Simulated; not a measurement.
Polymorphs of SiRu, each relaxed with PBEsol in a plane-wave PAW code:

A: P2_13
a = 4.6900 Å, b = 4.6900 Å, c = 4.6900 Å, α = 90.00°, β = 90.00°, γ = 90.00°

```tsv
atom	site	symmetry	x	y	z
Si	4a	.3.	0.8383	0.8383	0.8383
Ru	4a	.3.	0.1311	0.1311	0.1311
```

B: CsCl type (Pm-3m)
a = 2.910 Å, b = 2.910 Å, c = 2.910 Å, α = 90.00°, β = 90.00°, γ = 90.00°

```json
[
 {"atom": "Si", "site": "1b", "symmetry": "m-3m", "x": "0.5000", "y": "0.5000", "z": "0.5000"},
 {"atom": "Ru", "site": "1a", "symmetry": "m-3m", "x": "0.0000", "y": "0.0000", "z": "0.0000"}
]
```

Task: Order them by energy per atom at 0 K (lowest first) at the level PBEsol.

Result: B (+0 meV/atom), A (+11 meV/atom)

Task: Give each one's gap.

Result: A 0.22 eV; B no gap.

Standing as an ambient phase not checked: B. All cells were relaxed under the symmetry of their starts (and spin orders); stability against distortions was not tested throughout. Named crystals with no word on spin ran without spin polarisation. Spin–orbit coupling is left out wherever it is not named.

Energies hold the estimated change up to a 700 eV cutoff; steps of a few meV lie near the error of the meshes.

Potentials: the earlier of the program's two PAW sets. The files were generated under PBE; for other functionals the program regenerates the frozen cores, and for LDA and PBEsol the local potential too.
